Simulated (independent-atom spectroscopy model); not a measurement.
X-ray reflectivity of CoSi₂ / SrTiO₃

Simulated: specular X-ray reflectivity by Parratt recursion with Névot-Croce roughness and Henke factors; no beam divergence or background; θ is the grazing angle of incidence, not 2θ. Photon energy 10000 eV; layers from the top.

```csv
layer,density (g/cm³),thickness (nm),roughness of its top (nm)
CoSi₂,4.57,2.29,0.76
SrTiO₃,5.12,substrate,0.76
```

| θ (°) | log₁₀ R |
| --- | --- |
| 0.1 | -0.02 |
| 0.15 | -0.03 |
| 0.2 | -0.05 |
| 0.25 | -0.18 |
| 0.3 | -1.13 |
| 0.35 | -1.61 |
| 0.4 | -1.97 |
| 0.45 | -2.27 |
| 0.5 | -2.54 |
| 0.55 | -2.78 |
| 0.6 | -3.00 |
| 0.65 | -3.21 |
| 0.7 | -3.41 |
| 0.75 | -3.59 |
| 0.8 | -3.77 |
| 0.85 | -3.93 |
| 0.9 | -4.10 |
| 0.95 | -4.26 |
| 1 | -4.41 |
| 1.05 | -4.57 |
| 1.1 | -4.72 |
| 1.15 | -4.87 |
| 1.2 | -5.03 |
| 1.25 | -5.19 |
| 1.3 | -5.35 |
| 1.35 | -5.51 |
| 1.4 | -5.68 |
| 1.45 | -5.85 |
| 1.5 | -6.02 |
| 1.55 | -6.20 |
| 1.6 | -6.39 |
| 1.65 | -6.58 |
| 1.7 | -6.77 |
| 1.75 | -6.96 |
| 1.8 | -7.16 |
| 1.85 | -7.37 |
| 1.9 | -7.57 |
| 1.95 | -7.78 |
| 2 | -8.00 |
| 2.05 | -8.21 |
| 2.1 | -8.42 |
| 2.15 | -8.64 |
| 2.2 | -8.85 |

The reflectivity stays below one half from 0.3° on. Away from its ends the grid shows no minima deeper than 0.02 in log₁₀ R, and log₁₀ R is -8.9 at 2.2°.
